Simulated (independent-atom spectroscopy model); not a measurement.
**X-ray reflectivity of W / In₂O₃ / GaN**

Model calculation of the specular X-ray reflectivity by Parratt recursion with Névot-Croce roughness and Henke factors; no beam divergence or background; θ is the grazing angle of incidence, not 2θ. Photon energy 8047.8 eV; layers from the top.

| layer | density (g/cm³) | thickness (nm) | roughness of its top (nm) |
| --- | --- | --- | --- |
| W | 18.81 | 21.8 | 0.95 |
| In₂O₃ | 6.6 | 14.3 | 0.76 |
| GaN | 6.15 | substrate | 0.41 |

| θ (°) | log₁₀ R |
| --- | --- |
| 0.08 | -0.01 |
| 0.11 | -0.02 |
| 0.14 | -0.02 |
| 0.17 | -0.03 |
| 0.2 | -0.03 |
| 0.23 | -0.04 |
| 0.26 | -0.04 |
| 0.29 | -0.05 |
| 0.32 | -0.06 |
| 0.35 | -0.07 |
| 0.38 | -0.08 |
| 0.41 | -0.09 |
| 0.44 | -0.11 |
| 0.47 | -0.14 |
| 0.5 | -0.18 |
| 0.53 | -0.28 |
| 0.56 | -0.55 |
| 0.59 | -0.89 |
| 0.62 | -0.90 |
| 0.65 | -1.22 |
| 0.68 | -1.73 |
| 0.71 | -1.53 |
| 0.74 | -1.45 |
| 0.77 | -1.70 |
| 0.8 | -2.29 |
| 0.83 | -2.42 |
| 0.86 | -2.10 |
| 0.89 | -2.04 |
| 0.92 | -2.23 |
| 0.95 | -2.71 |
| 0.98 | -3.39 |
| 1.01 | -2.83 |
| 1.04 | -2.57 |
| 1.07 | -2.63 |
| 1.1 | -2.97 |
| 1.13 | -3.64 |
| 1.16 | -3.96 |
| 1.19 | -3.41 |
| 1.22 | -3.18 |
| 1.25 | -3.20 |
| 1.28 | -3.47 |
| 1.31 | -4.22 |
| 1.34 | -4.91 |
| 1.37 | -3.94 |
| 1.4 | -3.74 |
| 1.43 | -3.81 |
| 1.46 | -4.08 |
| 1.49 | -4.60 |
| 1.52 | -6.57 |
| 1.55 | -4.83 |
| 1.58 | -4.35 |
| 1.61 | -4.27 |
| 1.64 | -4.47 |
| 1.67 | -5.02 |
| 1.7 | -6.67 |
| 1.73 | -5.58 |
| 1.76 | -5.17 |
| 1.79 | -5.04 |
| 1.82 | -5.04 |
| 1.85 | -5.23 |

The reflectivity stays below one half from 0.56° on. Away from its ends the grid shows 7 minima deeper than 0.02 in log₁₀ R, and log₁₀ R is -5.2 at 1.85°.
